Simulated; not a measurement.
A plane-wave DFT run (scalar-relativistic PAW potentials unless the input names others): input and command.

```yaml
crystal:
  lattice:
    - [0.0, 3.9263022889, 3.9263022889]
    - [3.9263022889, 0.0, 3.9263022889]
    - [3.9263022889, 3.9263022889, 0.0]
  atoms:
    - { symbol: Sn, position: [0.0, 0.0, 0.0] }
    - { symbol: Bi, position: [0.25, 0.25, 0.25] }
    - { symbol: Bi, position: [0.75, 0.75, 0.75] }
    - { symbol: Bi, position: [0.5, 0.5, 0.5] }
basis:
  ecutwfc: 500
kpoints:
  mp_grid: { grid: [8, 8, 8], kspacing: 0.3 }
hamiltonian:
  xc: r2scan
scf:
  occupations: { method: gaussian, width: 0.15 }
  max_iter: 60
output:
  forces: true
  eigenvalues: true
  stress: true
```

```bash
dft run input.yaml --threads 2 --pin off --max-ram 5120MiB --backend cpu --events-out ev --progress --plain --runs-dir out
```

**Question.** What is wrong with this input?

**Answer.** The program refuses it, because of a mesh typed together with a spacing (kpoints.mp_grid.kspacing: not typed → 0.3). Without that key it is accepted.

Abridged log:
```
Error: invalid value for `kpoints.mp_grid.kspacing`: mutually exclusive with `grid` — set one or the other
```